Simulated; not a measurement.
**RaGe₂: competing structure types**

Method: PBE, scalar-relativistic; spin polarisation where moments were expected; PAW, 600 eV, Gaussian smearing of 0.05 eV.

3 relaxed cells of RaGe2 are compared, each from another structure type and at zero pressure. Energies are at 0 K and, with meshes that differ between cells, good to about 5 meV/atom.

```tsv
start	final group	ΔE (meV/atom)	V (Å³/atom)	gap (eV)	B0 (GPa)	unlike neighbours of Ra	their mean distance (Å)
AlB2-type	P6/mmm	0	30.92	metal	36	12	3.67
ZrSi2-type	Cmcm	179	31.24	metal	34	10	3.62
MoSi2-type	I4/mmm	195	28.11	metal	41	10	3.62
```

Unlike neighbours are counted within 20 % of the shortest unlike distance from the first Ra site.

The lowest is the AlB2-type start (final group P6/mmm), 179 meV/atom under the ZrSi2-type start (final group Cmcm); for scale, kT at 300 K is 26 meV.

Most of these cells are trial structures from prototypes, so the list needn't hold the true ground state. Spin–orbit coupling is left out, which matters for the heaviest elements here.

All runs used the PAW datasets of the set soft_2.

Cost: 24 of the runs behind this (inputs of 3 to 6 atoms) needed 7.1 s to 4.7 min of wall time each (median 2 min), on 2 to 4 threads of Intel Xeon 6975P-C (Granite Rapids), where recorded. Some hosts were shared with other jobs. The program was a development build.
